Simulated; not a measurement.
## Cd2TeS: balancing the decomposition

The calculation used DFT PBE, scalar-relativistic, plane waves, PAW. Settings: cutoff 420 eV, Γ-centred meshes spaced at most about 0.3 Å⁻¹, and about 0.25 Å⁻¹ or finer for metals (2π included), Gaussian smearing. No spin polarisation.

The zero of energy is the elements' standard structures at the same level; no fitted shifts are applied.

Temperature and zero-point effects are left out. These runs have no spin–orbit coupling, which can matter for Te. The reference forms of S and Te are held partly by dispersion forces, which this level lacks.

A trial structure of Cd2TeS (reached from: random cell; relaxed: space group R-3m (No. 166), a = 4.453 Å, c = 23.562 Å) has a formation energy of -0.045 eV/atom. At its composition the lowest mixture among the elements and 3 reference phases computed alike (others may be missing) consists of these:

| phase | source | ΔE_f (eV/atom) |
| --- | --- | --- |
| CdS (P6_3mc) | COD | -0.660 |
| CdTe (F-43m) | COD | -0.464 |

**Question.** Write the balanced decomposition and find its energy per atom, per formula unit and per mole of formula units.

**Answer.** Balancing Cd, Te and S gives Cd2TeS → CdS + CdTe. The left side holds 4 atoms, and the products take 2/4 (CdS) and 2/4 (CdTe) of them. The mixture therefore lies at 2/4 × (-0.660) + 2/4 × (-0.464) = -0.562 eV/atom. The reaction energy is -0.562 − (-0.045) = -0.517 eV/atom. Times 4 atoms that is -2.068 eV per Cd2TeS, and times 96.485 it is -200 kJ per mole of Cd2TeS. Decomposition is downhill, so the trial structure is unstable against this mixture.
